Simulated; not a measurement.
ZrN (rock salt, Fm-3m) at seven volumes, plane-wave PAW LDA, scaled uniformly. One row is withheld.

```csv
V (Å³/atom),P (GPa)
10.540,32.65
10.888,19.99
11.235,9.21
11.583,0.00
11.930,-7.86
12.278,-14.56
12.625,?
```

Problem. Fit the shown pressures and predict the withheld one.

Solution. P = (3/2)B₀(x^(7/2) − x^(5/2))[1 + (3/4)(B′ − 4)(x − 1)] with x = (V₀/V)^(2/3). Least squares on the six rows gives V₀ = 11.583 Å³/atom, B₀ = 283 GPa, B′ = 4.26. At V = 12.625, x = 0.9442 and P = -20.30 GPa. The run itself gave -20.28 GPa.

Symmetry was held in the LDA relaxation; of distortions, only those at the zone centre were tested. The run is not spin-polarised.

Potentials: the earlier of the program's two PAW sets. The files were generated under PBE; for other functionals the program regenerates the frozen cores, and for LDA and PBEsol the local potential too.
